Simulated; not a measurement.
SnSe2:
```
CELL_PARAMETERS angstrom
      1.90269     1.09852     5.59159
     -1.90269     1.09852     5.59159
      0.00000    -2.19703     5.59159
ATOMIC_POSITIONS crystal
  Sn 0.00101 0.00101 0.00101
  Se 0.76861 0.76861 0.76861
  Se 0.56368 0.56368 0.56368
```

Relaxed with LDA. Special points in fractions of this cell's reciprocal vectors: Γ (0.000, 0.000, 0.000); T (0.500, 0.500, 0.500); H2 (0.808, 0.192, 0.500); H0 (0.500, -0.192, 0.192); L (0.500, 0.000, 0.000); S0 (0.346, -0.346, 0.000); S2 (0.654, 0.000, 0.346); F (0.500, 0.000, 0.500).

Problem. List the band energies nearest the Fermi level at these points for LDA (plane waves, PAW).

Solution. In eV from the Fermi level; about four levels below and three above (degenerate sets whole), none deeper than 8.9 eV; points with the same levels are listed once.

| k | below | above |
|---|---|---|
| Γ | -1.16 -1.16 -0.93 -0.80 | 3.68 3.68 4.32 |
| T | -1.93 -1.93 -0.30 -0.30 | 1.59 2.92 3.35 3.35 |
| H2 | -4.56 -4.08 -2.31 -1.39 | 0.74 2.01 5.43 |
| L | -3.56 -2.46 -2.33 -2.32 | 0.28 1.43 4.12 |
| S0 | -5.09 -3.41 -3.07 -0.95 | 0.38 2.58 5.00 |
| F | -3.57 -3.46 -2.35 -0.53 | 0.82 2.68 3.36 |

The cell is metallic at this level: one band rises from -0.80 eV at Γ to 1.59 eV at T, through the Fermi level, so the table's highest level below and lowest level above don't bound a gap.

Space group R3m. A made-up cell: these elements were put on the sites of a structure type; neither database checked (COD, Materials Project) lists it. COD files the formula under space group No. 164, 217, so this cell is another polymorph or a model. Its standing as an ambient phase is unchecked. Symmetry was held in the LDA relaxation; whether a distortion lowers the energy is not shown. The layers sit close together in this relaxed cell: Se–Se contacts between layers are shorter than those within a layer, so these are not the levels of weakly coupled layers. No dispersion correction was used. Scalar-relativistic: spin–orbit coupling is off unless named, which matters more the heavier the elements.

Potentials: the earlier of the program's two PAW sets. The files were generated under PBE; for other functionals the program regenerates the frozen cores, and for LDA and PBEsol the local potential too.
